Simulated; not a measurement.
A run. Input:

Input:
```yaml
crystal:
  lattice:
    - [6.9274997146, 0.0, 0.0]
    - [0.0, 6.9274997146, 0.0]
    - [0.0, 0.0, 6.9274997146]
  atoms:
    - { symbol: Ga, position: [0.3420549634, 0.3420549634, 0.3420549634] }
    - { symbol: Ga, position: [0.6579450366, 0.6579450366, 0.6579450366] }
    - { symbol: Ga, position: [0.1579450366, 0.6579450366, 0.8420549634] }
    - { symbol: Ga, position: [0.8420549634, 0.3420549634, 0.1579450366] }
    - { symbol: Ga, position: [0.8420549634, 0.1579450366, 0.6579450366] }
    - { symbol: Ga, position: [0.1579450366, 0.8420549634, 0.3420549634] }
    - { symbol: Ga, position: [0.6579450366, 0.8420549634, 0.1579450366] }
    - { symbol: Ga, position: [0.3420549634, 0.1579450366, 0.8420549634] }
    - { symbol: As, position: [0.1399707974, 0.1399707974, 0.1399707974] }
    - { symbol: As, position: [0.8600292026, 0.8600292026, 0.8600292026] }
    - { symbol: As, position: [0.3600292026, 0.8600292026, 0.6399707974] }
    - { symbol: As, position: [0.6399707974, 0.1399707974, 0.3600292026] }
    - { symbol: As, position: [0.6399707974, 0.3600292026, 0.8600292026] }
    - { symbol: As, position: [0.3600292026, 0.6399707974, 0.1399707974] }
    - { symbol: As, position: [0.8600292026, 0.6399707974, 0.3600292026] }
    - { symbol: As, position: [0.1399707974, 0.3600292026, 0.6399707974] }
kpoints:
  mp_grid: { grid: [6, 6, 6] }
  band_path:
    path:
      - [[0.0, 0.0, 0.0], [0.0, 0.5, 0.0], [0.5, 0.5, 0.0], [0.0, 0.0, 0.0], [0.5, 0.5, 0.5], [0.0, 0.5, 0.0]]  # Γ-X-M-Γ-R-X
      - [[0.5, 0.5, 0.5], [0.5, 0.5, 0.0], [0.5, 0.0, 0.0]]  # R-M-X_1
    npoints: 9
basis: { xc_grid: 2 }
hamiltonian:
  xc: pbesol
  pseudopotentials: { paw: { folder: ./paw }, kind: paw }
scf:
  n_extra_bands: 32
  convergence: { dr2_threshold: 0.0000000001 }
  occupations: { method: gaussian, width: 0.05 }
checkpoint: { write: metal.run }
output:
  forces: true
  stress: true
  eigenvalues: true
  cutoff_correction: 700 eV
  dos:
    e_range: [-15.0, 12.0]
    de: 0.05
    nscf_kmesh: { grid: [9, 9, 9] }
    projected: { site_lists: { cell: [As, Ga] } }
```

Output (shortened):

```
Pseudopotential: Ga, paw, valence charge 13
Pseudopotential: As, paw, valence charge 15
Functional definition: PBEsol
Crystal: 16 atoms, lattice volume = 332.452 Å³
Basis set: ecut = 420 eV, 6619 PW (Γ), exchange–correlation on 96×96×96 points (8 copies of the dense FFT grid, shifted against one another)
Bands: 144, of which v1, the nominal top of the filled ones, is band 112 counted from 1 (111 counted from 0)
Symmetry: 24 space group operations
Space group: Pa-3 (ITA 205), of the structure as read, at distance tolerance 6.9e-5 Å
k-points: 24 of 216
SCF iter   1: F=—  HF=-68453.889561 eV  |F-HF|=—  |Δ(HF+E_count)|=         —  Δρ=4.28e-2  dr2=3.35e0  ethr=3.10e-3  ⟨swp⟩=6.0  Hψ=12747  notcnv=0  defer=11
preconditioner: auto → Resta (q_TF=auto, 2.555 Å⁻¹)
SCF iter   2: F=—  HF=-68453.303692 eV  |F-HF|=—  |Δ(HF+E_count)|=   5.86e-1  Δρ=2.30e-2  dr2=1.06e0  ethr=1.50e-3  ⟨swp⟩=2.0  Hψ=4118  notcnv=0  defer=633
SCF iter   3: F=—  HF=-68453.026652 eV  |F-HF|=—  |Δ(HF+E_count)|=   2.77e-1  Δρ=2.48e-3  dr2=2.26e-2  ethr=4.72e-4  ⟨swp⟩=3.0  Hψ=5371  notcnv=0  defer=633
SCF iter   4: F=—  HF=-68453.009856 eV  |F-HF|=—  |Δ(HF+E_count)|=   1.68e-2  Δρ=1.55e-3  dr2=5.96e-3  ethr=1.01e-5  ⟨swp⟩=2.0  Hψ=5646  notcnv=0  defer=633
SCF iter   5: F=—  HF=-68453.011285 eV  |F-HF|=—  |Δ(HF+E_count)|=   1.43e-3  Δρ=3.73e-4  dr2=5.93e-4  ethr=2.66e-6  ⟨swp⟩=2.0  Hψ=4234  notcnv=0  defer=633
SCF iter   6: F=—  HF=-68453.011136 eV  |F-HF|=—  |Δ(HF+E_count)|=   1.49e-4  Δρ=1.96e-4  dr2=9.23e-5  ethr=2.65e-7  ⟨swp⟩=2.0  Hψ=5512  notcnv=0  defer=633
SCF iter   7: F=—  HF=-68453.011256 eV  |F-HF|=—  |Δ(HF+E_count)|=   1.20e-4  Δρ=3.99e-5  dr2=3.47e-6  ethr=4.12e-8  ⟨swp⟩=2.0  Hψ=4552  notcnv=0  defer=633
SCF iter   8: F=—  HF=-68453.011316 eV  |F-HF|=—  |Δ(HF+E_count)|=   6.04e-5  Δρ=1.41e-5  dr2=5.03e-7  ethr=1.55e-9  ⟨swp⟩=2.0  Hψ=5813  notcnv=0  defer=633
SCF iter  11: F=-68453.011317 eV  HF=-68453.011317 eV  |F-HF|=1.46e-11  |Δ(HF+E_count)|=  1.31e-10  Δρ=1.33e-7  dr2=3.64e-11  ethr=1.00e-12  ⟨swp⟩=9.8  Hψ=17577  notcnv=0
SCF 1 converged in 11 iterations: F = -68453.011317 eV  dr2 = 3.64e-11
NSCF: frozen V_eff on 65 k-points
NSCF: frozen V_eff on 45 k-points
SCF converged after 11 iterations
Free energy (F): -68453.011317 eV
Harris-Foulkes:  -68453.011317 eV  (|F-HF|=1.46e-11)
Internal energy: -68453.010948 eV  (E = F + TS)
E sigma→0 (E₀):  -68453.011133 eV
Entropy (-TS):   -0.000368 eV (-0.023 meV/atom)
Estimated correction to a cutoff of 700 eV: -0.015458 eV
Fermi energy:    9.265741 eV
--- Per-component energies (eV) ---
  E_band       = -2351.095713
  E_kinetic    = 1677.155912
  E_local      = -27180.016715  (includes V_loc(G=0)·N_el)
  E_nonlocal   = -3876.240915
  E_hartree    = 16109.958859
  E_xc         = -1063.881287
  E_vxc        = -1039.989116  (∫ρ·V_xc dr)
  E_paw        = -31379.842992  (= ΣΔE_a)
  E_vpaw       = -4151.920532  (= ΣTr[D̂ρ^β])
  E_aug_tail   = -0.001840  (compensation charges beyond the density's cutoff)
  E_ewald      = -22754.777244
  E_core_change = 14.635274  (= ΣΔE_core)
  E_smearing   = -0.000368  (= −TS)
  E_closure    = 0.000000  (closes the sum)
  Σ components = -68453.011317   (vs F -68453.011317, Δ=0.00e0)
  [band-id]    e_kinetic+e_local+e_nonlocal+2·e_hartree+e_vxc+e_vpaw+e_augmentation_tail = -2351.095488   (vs E_band -2351.095713, Δ=2.25e-4)
--- Forces (eV/Å), atoms counted from 1 ---
  atom   1  Ga     0.00002786     0.00002786     0.00002786
  atom   2  Ga    -0.00002786    -0.00002786    -0.00002786
  atom   3  Ga    -0.00002786    -0.00002786     0.00002786
  atom   4  Ga     0.00002786     0.00002786    -0.00002786
  atom   5  Ga     0.00002786    -0.00002786    -0.00002786
  atom   6  Ga    -0.00002786     0.00002786     0.00002786
  atom   7  Ga    -0.00002786     0.00002786    -0.00002786
  atom   8  Ga     0.00002786    -0.00002786     0.00002786
  atom   9  As    -0.00003135    -0.00003135    -0.00003135
  atom  10  As     0.00003135     0.00003135     0.00003135
  atom  11  As     0.00003135     0.00003135    -0.00003135
  atom  12  As    -0.00003135    -0.00003135     0.00003135
  atom  13  As    -0.00003135     0.00003135     0.00003135
  atom  14  As     0.00003135    -0.00003135    -0.00003135
  atom  15  As     0.00003135    -0.00003135     0.00003135
  atom  16  As    -0.00003135     0.00003135    -0.00003135
  max |Σ_I F_I| component: 1.29e-18 eV/Å
--- Stress (GPa, compression-positive) ---
        0.003034       0.000000       0.000000
        0.000000       0.003034       0.000000
        0.000000       0.000000       0.003034
  P = ⅓ Tr σ = 0.0030 GPa (0.030 kbar)
--- Band table (eV; the first three rows and the last of 24) ---
  k-point 0: bands = ["-26.3649", "-26.3649", "-26.3649", "-26.3648", "-26.3648", "-26.3648", "-26.3641", "-26.3641", "-26.3641", "-26.3641", "-26.3641", "-26.3640", "-26.3640", "-26.3639", "-26.3639", "-26.3639", "-26.3461", "-26.3461", "-26.3461", …
  k-point 1: bands = ["-26.3650", "-26.3649", "-26.3648", "-26.3648", "-26.3648", "-26.3647", "-26.3642", "-26.3642", "-26.3642", "-26.3641", "-26.3641", "-26.3640", "-26.3639", "-26.3639", "-26.3639", "-26.3638", "-26.3461", "-26.3461", "-26.3461", …
  k-point 2: bands = ["-26.3651", "-26.3650", "-26.3648", "-26.3648", "-26.3647", "-26.3644", "-26.3643", "-26.3643", "-26.3643", "-26.3642", "-26.3642", "-26.3641", "-26.3639", "-26.3639", "-26.3638", "-26.3637", "-26.3462", "-26.3462", "-26.3459", …
  k-point 23: bands = ["-26.3648", "-26.3648", "-26.3648", "-26.3648", "-26.3646", "-26.3646", "-26.3646", "-26.3646", "-26.3642", "-26.3642", "-26.3642", "-26.3642", "-26.3638", "-26.3638", "-26.3638", "-26.3638", "-26.3459", "-26.3459", "-26.3459", …
```

Cost: about 3 core-minutes (a rough figure) on shared cores.

The workflow started from a Materials Project entry (that database holds measured and hypothetical structures alike); the Crystallography Open Database copy checked does not list it. It is not the phase usual at ambient conditions (space group No. 216). The cell was relaxed with PBEsol under the symmetry of its start; its stability against distortions is not shown here. Spin–orbit coupling is left out wherever it is not named.

Potentials: the earlier of the program's two PAW sets. The files were generated under PBE; for other functionals the program regenerates the frozen cores, and for LDA and PBEsol the local potential too.

The program is a plane-wave DFT code.
